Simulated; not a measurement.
Data:

CsEuCl3:
```yaml
crystal:
  lattice:
    - [5.63068, 0.00000, 0.00000]
    - [0.00000, 5.63068, 0.00000]
    - [0.00000, 0.00000, 5.63068]
  atoms:
    - { symbol: Cs, position: [0.00000, 0.00000, 0.00000] }
    - { symbol: Eu, position: [0.50000, 0.50000, 0.50000] }
    - { symbol: Cl, position: [0.50000, 0.50000, 0.00000] }
    - { symbol: Cl, position: [0.00000, 0.50000, 0.50000] }
    - { symbol: Cl, position: [0.50000, 0.00000, 0.50000] }
```
The run is spin-polarised.

This is the r²SCAN-relaxed structure.

Q: All from plane-wave PAW r²SCAN, unless another level is named. Give the Bader charges.

A: Cs +0.90, Eu +1.58, Cl -0.83 e.

Space group Pm-3m (cubic perovskite). The workflow started from a Materials Project entry (that database holds measured and hypothetical structures alike); the Crystallography Open Database copy checked does not list it. Whether it is the stable phase at ambient conditions was not checked. The r²SCAN relaxation kept the symmetry of its start; its stability against distortions is not shown here. Spin order of the final state: ferromagnetic, chosen from 3 collinear starts compared on coarse meshes (ties went to the first, and starts can fall back to one state), not a proven ground state. The 4f shell is in the valence, and the state reached may lie above the lowest one. Other orbital occupations within this spin state were not tried. No Hubbard U is applied. Scalar-relativistic: spin–orbit coupling is off unless named, which matters more the heavier the elements.

Potentials: the later of the program's two PAW sets.
